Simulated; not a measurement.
Molecular dynamics on a 1×1×1 supercell (4 atoms) of TlI (Cmcm), relaxed with r2SCAN+rVV10. Forces come from r2SCAN in a plane-wave code: a Nosé-Hoover thermostat at fixed volume, 800 K, steps of 1.5 fs. Classical nuclei, no spin polarisation; a few dozen steps show the first response, not equilibrium.

```yaml
crystal:
  lattice:
    - [2.2872052395, -6.4211158992, 0.0]
    - [2.2872052395, 6.4211158992, 0.0]
    - [0.0, 0.0, 5.2016215219]
  atoms:
    - { symbol: Tl, position: [0.6039909166, 0.3960090834, 0.25] }
    - { symbol: Tl, position: [0.3960090834, 0.6039909166, 0.75] }
    - { symbol: I, position: [0.8624956118, 0.1375043882, 0.25] }
    - { symbol: I, position: [0.1375043882, 0.8624956118, 0.75] }
kpoints:
  mp_grid: { grid: [4, 4, 4] }
hamiltonian:
  xc: r2scan
scf:
  occupations: { method: fermi_dirac, width: 0.069 }
md:
  ensemble: nvt_nose_hoover
  temperature: 800
  timestep: 1.5
  n_steps: 30
  initial_velocities: maxwell_boltzmann
  seed: 4463
```

Command: `dft run input.yaml --threads 4 --pin off --max-ram 3686MiB --backend cpu --events-out ev --progress --plain --runs-dir out`. It took 3.1 min on 4 threads of Arm Neoverse V1, on a shared host; peak host memory 1 GiB.

Task: How do temperature and energy develop?

Result: The temperature goes from 800 K to 664 K in 45 fs. 
```
step  t (fs)  T (K)  free energy F from step 0 (meV/atom)  kinetic energy (meV/atom)  largest force (eV/Å)
   0       0    800                                   0.0                       77.6                  0.01
   1     1.5    800                                   0.0                       77.5                  0.01
   2       3    800                                   0.0                       77.5                  0.02
   3     4.5    799                                   0.1                       77.4                  0.03
   4       6    798                                   0.2                       77.3                  0.04
   5     7.5    797                                   0.3                       77.2                  0.04
   6       9    795                                   0.5                       77.1                  0.05
   7    10.5    793                                   0.7                       76.9                  0.06
   8      12    791                                   0.9                       76.7                  0.07
   9    13.5    788                                   1.1                       76.4                  0.08
  10      15    785                                   1.4                       76.1                  0.10
  11    16.5    782                                   1.7                       75.8                  0.11
  12      18    779                                   2.1                       75.5                  0.12
  13    19.5    775                                   2.5                       75.1                  0.13
  14      21    771                                   2.9                       74.7                  0.14
  15    22.5    766                                   3.3                       74.3                  0.15
  16      24    761                                   3.8                       73.8                  0.16
  17    25.5    756                                   4.3                       73.3                  0.18
  18      27    751                                   4.8                       72.8                  0.19
  19    28.5    745                                   5.4                       72.3                  0.20
  20      30    739                                   6.0                       71.7                  0.21
  21    31.5    733                                   6.6                       71.1                  0.23
  22      33    726                                   7.2                       70.4                  0.24
  23    34.5    720                                   7.9                       69.8                  0.25
  24      36    712                                   8.7                       69.1                  0.27
  25    37.5    705                                   9.4                       68.4                  0.28
  26      39    697                                  10.2                       67.6                  0.29
  27    40.5    689                                  11.0                       66.8                  0.31
  28      42    681                                  11.8                       66.0                  0.32
  29    43.5    673                                  12.7                       65.2                  0.33
  30      45    664                                  13.6                       64.4                  0.35
```

Positions (Å) and forces (eV/Å) at step 30:
```
Tl   2.212  -1.438   1.423     0.124   0.199  -0.259
Tl   2.289   1.329   3.856     0.060   0.063   0.053
I    2.366  -4.616   1.258    -0.074  -0.103  -0.031
I    2.326   4.792   3.819    -0.109  -0.159   0.237
```
